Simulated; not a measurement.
**TiO2 with Sn replacing Ti: do the settings matter for the field gradients?**

Cell: a supercell of TiO2 (rutile type, P4_2/mnm) built from an entry of the Crystallography Open Database (COD), with all atoms left at the host's positions.

Space group Pmmm (No. 47); a = 6.4944, b = 6.4944, c = 8.8722 Å.

```csv
site,Wyckoff,site symmetry,x,y,z
Sn,1a,mmm,0.0000,0.0000,0.0000
Ti2,2q,mm2,0.0000,0.0000,0.3333
Ti4,1f,mmm,0.5000,0.5000,0.0000
Ti5,2t,mm2,0.5000,0.5000,0.3333
Ti7,2s,mm2,0.5000,0.0000,0.1667
Ti8,1d,mmm,0.5000,0.0000,0.5000
Ti10,2r,mm2,0.0000,0.5000,0.1667
Ti11,1g,mmm,0.0000,0.5000,0.5000
O13,2i,2mm,0.3050,0.0000,0.0000
O14,4w,.m.,0.3050,0.0000,0.3333
O16,2k,2mm,0.8050,0.5000,0.0000
O17,4x,.m.,0.8050,0.5000,0.3333
O19,4v,m..,0.5000,0.3050,0.1667
O20,2p,m2m,0.5000,0.3050,0.5000
O22,4u,m..,0.0000,0.8050,0.1667
O23,2n,m2m,0.0000,0.8050,0.5000
```

One atom of each set is listed.

Reference run. Level of theory: DFT, PBE, plane waves and PAW, scalar-relativistic, 420 eV cutoff, Γ-centred 3×3×2 k-points, Fermi–Dirac smearing 0.01 eV.

**Question.** The input is changed as follows: `basis.ecutwfc`: not typed → 300 eV; `hamiltonian.xc`: pbe → rpbe. What happens to V_zz (10²¹ V/m²) and η?

**Answer.** 

| site | V_zz reference | η reference | V_zz changed | η changed |
| --- | --- | --- | --- | --- |
| Sn | -5.65 | 0.85 | -5.84 | 0.82 |
| Ti2 | -2.71 | 0.05 | -2.63 | 0.10 |
| Ti4 | -2.27 | 0.31 | -2.19 | 0.36 |
| Ti10 | -1.99 | 0.09 | -1.94 | 0.01 |
| O13 | 4.82 | 0.71 | 4.70 | 0.75 |
| O14 | -2.39 | 0.97 | -2.48 | 0.93 |
| O16 | 2.31 | 0.80 | 2.34 | 0.86 |
| O17 | 2.40 | 0.97 | -2.46 | 0.97 |
| O19 | 2.39 | 0.92 | 2.41 | 0.98 |
| O20 | 2.37 | 0.96 | -2.42 | 0.99 |
| O22 | -4.09 | 0.82 | -4.11 | 0.77 |
| O23 | 2.46 | 0.96 | -2.50 | 0.99 |

The largest change of V_zz along a kept axis is on Sn, from -5.65 to -5.84. In per cent, |V_zz| changes by +3 on Sn, -4 to -3 on Ti, -2 to +4 on O (all sites that start above 0.5, bar those whose gradient vanishes or changes sign or whose main axis turns by over 40°). On O23, O17, O20 the largest principal value lies along another axis in the second run, so the two V_zz can't be compared directly. The table leaves out 4 of the 16 sites, with |V_zz| up to 2.34; their tensors move by 0.09 at most along any direction. The statements above cover all sites. Its pressure is 14 GPa, against 10 GPa in the reference run. SCF iterations: 10 and 11. New warnings: cutoff below recommended. In the changed run the cutoff of 300 eV lies below the one recommended for these PAW files, so its values aren't converged ones.

On the reference run: The defect repeats with the cell of 36 atoms, so it feels its images: sites between two images don't show the values beside a lone defect, and zeros or small values of η there can come from the images' arrangement. O and Ti carry a gradient in the pure host already, so the values there aren't the defect's effect alone. Without spin–orbit coupling (the program notes it for Sn) the gradients can shift by some per cent, and by up to a factor of two, as the program warns. The cell keeps the host's lattice, where the PBE pressure is 10 GPa. The neighbours have not yet relaxed around the defect (largest force 2.5 eV/Å), so a real crystal will differ.

Time and hardware: of two timed runs behind this (inputs of 36 atoms), the shorter took 57 s of wall time and the longer 82 s, on one thread of Arm Neoverse V1. Launch command: `dft run input.yaml --threads 1 --pin off --max-ram 3072MiB --backend cpu --events-out ev --progress --plain --runs-dir out`. The machines were shared with other jobs. The program was a development build.
